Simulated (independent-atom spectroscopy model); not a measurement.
Angle-resolved photoemission from 0.49 nm C on Si

Simulated: angle-resolved photoelectron peak ratio of a uniform film on a substrate, with effective attenuation lengths from TPP-2M inelastic mean free paths (nominal band gaps) corrected for elastic scattering by the single-scattering albedo, Dirac-Hartree-Slater cross sections, magic-angle geometry in the dipole approximation. Angles are from the surface normal. Film C (1.99 g/cm³) on Si (2.33 g/cm³), photon energy 1253.6 eV, peaks C 1s (film) and Si 2s (substrate).

Attenuation lengths: 2.42 nm for the film peak in the film, 2.69 nm for the substrate peak in the film and 2.33 nm in the substrate.

The ratio is R = R∞·[1 − exp(−d/(L_f cos θ))]/exp(−d/(L_s cos θ)), with L_f and L_s the first two lengths and R∞ = 2.389 the ratio of the bulk signals, which holds the third.

| emission angle (°) | film/substrate ratio |
| --- | --- |
| 0 | 0.526 |
| 10 | 0.535 |
| 20 | 0.563 |
| 30 | 0.615 |
| 40 | 0.704 |
| 45 | 0.770 |
| 50 | 0.857 |
| 55 | 0.977 |
